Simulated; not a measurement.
Polymorphs of TePb, each relaxed with the unnamed program at the PBEsol level (PAW):

A: NiAs type (P6_3/mmc)
a = b = 4.4674 Å, c = 7.8525 Å, α = β = 90.00°, γ = 120.00°

| atom | site | symmetry | x | y | z |
|---|---|---|---|---|---|
| Te | 2c | -6m2 | 0.3333 | 0.6667 | 0.2500 |
| Pb | 2a | -3m. | 0.0000 | 0.0000 | 0.0000 |

B: rock salt (Fm-3m)
a = 6.443 Å, b = 6.443 Å, c = 6.443 Å, α = 90.00°, β = 90.00°, γ = 90.00°

```json
[
 {"atom": "Te", "site": "4a", "symmetry": "m-3m", "x": "0.0000", "y": "0.0000", "z": "0.0000"},
 {"atom": "Pb", "site": "4b", "symmetry": "m-3m", "x": "0.5000", "y": "0.5000", "z": "0.5000"}
]
```

Put the candidates in order of energy per atom at 0 K, lowest first, for PBEsol.

B (+0 meV/atom), A (+41 meV/atom)

Give each one's gap.

A no gap; B 0.65 eV.

Not the usual ambient phase: A. All cells were relaxed under the symmetry of their starts (and spin orders); stability against distortions was not tested throughout. Scalar-relativistic: spin–orbit coupling is off unless named, which matters more the heavier the elements.

Energies hold the estimated change up to a 700 eV cutoff; steps of a few meV lie near the error of the meshes.

Potentials: the later of the program's two PAW sets.
